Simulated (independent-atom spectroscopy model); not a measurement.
Electron-excited X-ray lines of Li₈Nd₇Ge₁₀

Material: Li₈Nd₇Ge₁₀, density 5.838 g/cm³ (from a DFT-relaxed cell). Calculated thin-foil intensities (RBEB ionisation, xraylib yields and rates) for an ideal detector. Only a fixed set of main lines is modelled (Kα, Kβ; from Sc Lℓ, Lη, Lα, Lβ1-4,6,15, Lγ1-3; from Gd Mα and Mβ, which are rough), and Siegbahn partners within 80 eV are merged at their weighted mean. Lines under 0.5 % are left out.

Conditions: 120 keV beam, spectrum up to 10 keV.

| energy (keV) | assignment | relative intensity |
| --- | --- | --- |
| 1.037 | Ge Lℓ | 4.9 |
| 1.068 | Ge Lη | 1.9 |
| 1.188 | Ge Lα1,2 | 100.0 |
| 1.219 | Ge Lβ1 | 42.3 |
| 1.291 | Ge Lβ3,4 | 5.5 |
| 4.633 | Nd Lℓ | 2.5 |
| 5.146 | Nd Lη | 0.74 |
| 5.228 | Nd Lα1,2 | 62.1 |
| 5.722 | Nd Lβ1 | 27.1 |
| 5.723 | Nd Lβ4 | 4.1 |
| 5.829 | Nd Lβ3 | 6.1 |
| 5.893 | Nd Lβ6 | 0.57 |
| 6.090 | Nd Lβ2,15 | 10.2 |
| 6.604 | Nd Lγ1 | 4.6 |
| 6.894 | Nd Lγ2,3 | 2.4 |
| 9.876 | Ge Kα1,2 | 75.1 |

Q: How do the shares of the listed intensity compare with the atomic fractions?

A: Ge: 65.6 % of the intensity, 40.0 % of the atoms; Nd: 34.4 % of the intensity, 28.0 % of the atoms. Ionisation cross sections and fluorescence yields differ from line to line. No peak is listed for Li (not excited, outside the range or under the cut).
